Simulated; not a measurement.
## Cs2NaCmI6 (elpasolite structure)

Computed with an electronic-structure code (plane waves, PAW, 420 eV cutoff): PBE+U (U_eff = 4 eV on Cm 5f), scalar-relativistic, collinear spin, Γ-centred 4×4×4 mesh, 0.05 eV Gaussian smearing. The datasets are the program's generated set soft_2.

```
Cs Na Cm I
1.0
     0.00000    6.25694    6.25694
     6.25694    0.00000    6.25694
     6.25694    6.25694    0.00000
Cs Na Cm I
2 1 1 6
Direct
  0.25000 0.25000 0.25000
  0.75000 0.75000 0.75000
  0.50000 0.50000 0.50000
  0.00000 0.00000 0.00000
  0.75348 0.24652 0.24652
  0.24652 0.75348 0.75348
  0.24652 0.75348 0.24652
  0.75348 0.24652 0.75348
  0.24652 0.24652 0.75348
  0.75348 0.75348 0.24652
```

This is a trial structure made by placing the elements on a prototype's sites, so it needn't be the stable form. The ideal cubic cell shuts out tilts of the octahedra, which such structures often take.

Starting moments: Cm 7.5 μB on each such atom, all parallel.

The open shells were started in several ways at this geometry:
- carried from the relaxation
- from atoms, symmetry kept, no search for lower states
- from atoms, default search
- typed occupation matrices (real harmonics drawn at random), symmetry off
- from atoms, wider search

(1) Do they end in different states?

Answer:

(1) No. All 5 end within 0.5 meV/atom, with a gap of 3.23 eV, spin moments Cm 6.87 μB and occupations Cm4 up: 1.00 1.00 1.00 1.00 1.00 1.00 1.00; Cm4 down: 0.00 0.01 0.01 0.01 0.02 0.02 0.02.

These numbers lack spin–orbit coupling. Site moments are of spin, integrated over atomic spheres.

Timing: 6 of the runs behind this (inputs of 10 atoms) took 17 s to 3 min of wall time each (median 33 s), on 4 threads (processor not recorded). The program was a development build.
